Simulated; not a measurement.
# AlRu: computed property card

AlRu:
```yaml
crystal:
  lattice:
    - [1.47405, -4.54253, 0.00000]
    - [1.47405, 4.54253, 0.00000]
    - [0.00000, 0.00000, 4.08875]
  atoms:
    - { symbol: Al, position: [0.59290, 0.40710, 0.25000] }
    - { symbol: Ru, position: [0.86333, 0.13667, 0.25000] }
    - { symbol: Al, position: [0.40710, 0.59290, 0.75000] }
    - { symbol: Ru, position: [0.13667, 0.86333, 0.75000] }
```

Space group Cmcm (No. 63); conventional cell a = 2.9481 Å, b = 9.0851 Å, c = 4.0888 Å, α = 90.00°, β = 90.00°, γ = 90.00°.

Method: the unnamed program at the PBEsol level (PAW). Structure relaxed to zero pressure with the same functional. Other levels are named where they apply.

Cell and energy:

Volume per atom: 13.69 Å³
Density: 7.77 g/cm³
Formation energy from the elements (no fitted shifts): -0.40 eV/atom

Electronic structure:

Electronic character: metallic (no gap)
Density of states at the Fermi level: 0.90 states/eV per atom (mean over ±0.08 eV)
Gap with spin–orbit coupling: none (metallic)

Mechanics:

Bulk modulus (Birch–Murnaghan fit): 196 GPa
Pressure derivative B′: 4.5

Phonons:

* **Highest zone-centre frequency**: 412 cm⁻¹
* **Zone-centre stability**: no imaginary mode at Γ

The start of the workflow was typed in or built on a structure type; neither database checked (COD, Materials Project) lists it. COD files the formula under space group No. 221. Whether it is the stable phase at ambient conditions was not checked. The cell was relaxed with PBEsol under the symmetry of its start. No spin polarisation was allowed. As this level gives no gap, phonon frequencies hold no LO–TO term and depend on the k-mesh and smearing (Fermi–Dirac, 0.1 eV here). Axis ratios of metals converge slowly with the k-mesh, so a and c are less sure than the volume. The references are the lowest solids computed at this level, not always the standard phases. Scalar-relativistic: spin–orbit coupling is off unless named, which matters more the heavier the elements.

Potentials: the earlier of the program's two PAW sets. The files were generated under PBE; for other functionals the program regenerates the frozen cores, and for LDA and PBEsol the local potential too.
